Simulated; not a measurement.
**LaTl: frozen-core PAW against all-electron methods**

```yaml
crystal:
  lattice:
    - [3.97238, 0.00000, 0.00000]
    - [0.00000, 3.97238, 0.00000]
    - [0.00000, 0.00000, 3.97238]
  atoms:
    - { symbol: La, position: [0.00000, 0.00000, 0.00000] }
    - { symbol: Tl, position: [0.50000, 0.50000, 0.50000] }
```

Atoms are numbered in the order listed.

The conventional cell has a = 3.972 Å, b = 3.972 Å, c = 3.972 Å, α = 90.00°, β = 90.00°, γ = 90.00°. La (atom 1) has 8 Tl at 3.44 Å as nearest neighbours. Tl (atom 2) has 8 La at 3.44 Å as nearest neighbours.

The cell is the one relaxed in the Materials Project (mp-11488), not relaxed further here; entries there can be hypothetical.

Spin–orbit coupling is left out, though it moves levels of the heavy atoms by tenths of an eV or more.

Methods: DFT, LDA, PAW with the program's default frozen-core files, scalar-relativistic; DFT, LDA, all-electron PAW with datasets made for the crystal, scalar-relativistic; DFT, LDA, all-electron LAPW, scalar-relativistic.

For PAW: a Γ-centred 9×9×9 k mesh, Fermi–Dirac smearing of 0.08 eV, cutoff 420 eV, no spin polarisation; the PAW files were made with PBE, and the program remakes their frozen cores for this functional. The crystal-made all-electron datasets (AE datasets) take a cutoff of 260 eV at this cell. LAPW targets a basis error of 1 meV/atom. The runs share mesh, smearing and spin set-up. Plane-wave (PAW) pressures include the program's estimate of the Pulay term.

Stress and pressure are positive in compression.

Levels count from the Fermi level.

```json
{"quantity": "pressure (GPa)", "PAW": "-3.62", "AE datasets": "-3.60", "LAPW": "-3.60"}
{"quantity": "highest filled level at X (eV)", "PAW": "-0.038", "AE datasets": "-0.039", "LAPW": "-0.039"}
{"quantity": "lowest empty level at X (eV)", "PAW": "0.520", "AE datasets": "0.518", "LAPW": "0.518"}
{"quantity": "highest filled level at M (eV)", "PAW": "-0.470", "AE datasets": "-0.469", "LAPW": "-0.469"}
{"quantity": "lowest empty level at M (eV)", "PAW": "0.188", "AE datasets": "0.188", "LAPW": "0.188"}
{"quantity": "highest filled level at R (eV)", "PAW": "-2.377", "AE datasets": "-2.378", "LAPW": "-2.378"}
{"quantity": "lowest empty level at R (eV)", "PAW": "?", "AE datasets": "1.500", "LAPW": "1.500"}
```

Task: Give the missing entry: row "lowest empty level at R (eV)", column "PAW".

Result: 1.479.

Time and hardware: 3 timed runs behind this (inputs of 2 atoms) took 14 to 26 s of wall time each, on one thread (processor not recorded). The program was a development build.
